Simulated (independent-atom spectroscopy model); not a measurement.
## Ion backscattering of LiV₃O₃F₇

Material: LiV₃O₃F₇, density 3.107 g/cm³ (from a DFT-relaxed cell). Simulated ion backscattering from a thin film (Rutherford cross sections with L'Ecuyer screening, mean atomic weights, no energy loss or resonances); ideal resolution, and atoms about as light as the ion give no peak.

Conditions: 1 MeV ⁴He ions, scattering angle 170°.

```
energy (keV)  assignment  relative intensity  kinematic factor  cross section (b/sr)
          73          Li                0.26            0.0733                0.0213
         362           O                10.8            0.3625                 0.296
         428           F                33.2            0.4278                 0.389
         732           V               100.0            0.7316                  2.73
```

Question: How do the shares of the listed intensity compare with the atomic fractions?

Answer: V: 69.3 % of the intensity, 21.4 % of the atoms; F: 23.0 % of the intensity, 50.0 % of the atoms; O: 7.5 % of the intensity, 21.4 % of the atoms; Li: 0.2 % of the intensity, 7.1 % of the atoms. The Rutherford cross section grows roughly as Z².
